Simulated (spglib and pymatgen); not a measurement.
Film: As2Pt, Pa-3 (No. 205), a = b = c = 6.0084 Å, α = β = γ = 90.00°.

Substrate: Pt, Fm-3m (No. 225), a = b = c = 3.9432 Å, α = β = γ = 90.00°; face (111).

Find a small coincidence cell for low-index faces of As2Pt on Pt (111), and its misfit.

This is not unique; one that fits is lattice matching after Zur and McGill, cells up to 250 Å², about 3 % in length and 1 % in angle, strain as put on the film; geometry alone, chemistry at the interface ignored.

```json
[
 {"film face": "(001)", "film meshes": "5", "substrate meshes": "27", "area (Å²)": "181.8", "side 1 (Å)": "8.36", "side 2 (Å)": "22.13", "angle (°)": "79.1", "strain 1 (%)": "-1.6", "strain 2 (%)": "+2.2"},
 {"film face": "(110)", "film meshes": "4", "substrate meshes": "30", "area (Å²)": "202.0", "side 1 (Å)": "14.49", "side 2 (Å)": "14.75", "angle (°)": "70.9", "strain 1 (%)": "-1.6", "strain 2 (%)": "+0.2"},
 {"film face": "(111)", "film meshes": "1", "substrate meshes": "9", "area (Å²)": "60.6", "side 1 (Å)": "8.36", "side 2 (Å)": "8.36", "angle (°)": "60.0", "strain 1 (%)": "-1.6", "strain 2 (%)": "-1.6"},
 {"film face": "(211)", "film meshes": "none", "substrate meshes": "–", "area (Å²)": "–", "side 1 (Å)": "–", "side 2 (Å)": "–", "angle (°)": "–", "strain 1 (%)": "–", "strain 2 (%)": "–"}
]
```

Pt: The structure is the DFT-relaxed one (GGA, GGA+U or r2SCAN) of Materials Project entry mp-126.

The structure is the DFT-relaxed one (GGA, GGA+U or r2SCAN) of Materials Project entry mp-2513. By spglib and pymatgen, symprec 0.01 Å.
